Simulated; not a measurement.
KIO3 in space group R3m (No. 160; K on 3a, I on 3a, O on 9b) at seven volumes, PBE in a plane-wave PAW code, shape and atoms relaxed at each. One row is withheld.

| V (Å³/atom) | P (GPa) | gap on the k-mesh (eV) |
|---|---|---|
| 17.333 | 2.25 | 2.18 |
| 17.904 | 1.31 | 2.32 |
| 18.476 | 0.58 | 2.46 |
| 19.047 | 0.00 | 2.60 |
| 19.618 | -0.42 | 2.72 |
| 20.190 | -0.75 | 2.84 |
| 20.761 | ? | ? |

Q: Fit the shown pressures and predict the withheld one.

A: P = (3/2)B₀(x^(7/2) − x^(5/2))[1 + (3/4)(B′ − 4)(x − 1)] with x = (V₀/V)^(2/3). Least squares on the six rows gives V₀ = 19.057 Å³/atom, B₀ = 16.4 GPa, B′ = 7.99. At V = 20.761, x = 0.9445 and P = -0.99 GPa. The run itself gave -1.01 GPa.

Q: Do the same for the gap.

A: A parabola in y = ln(V/V₀) gives E_g = 2.60 + (4.3)y + (-1)y² eV; at y = 0.0856 that is 2.96 eV. The run gave 2.96 eV.

The workflow started from a Materials Project entry (that database holds measured and hypothetical structures alike); the Crystallography Open Database files this formula in space group No. 160, but the cells were not matched. Whether it is the stable phase at ambient conditions was not checked. The cell was relaxed with PBE under the symmetry of its start; its stability against distortions is not shown here. Spin–orbit coupling is left out wherever it is not named.

Potentials: the later of the program's two PAW sets.
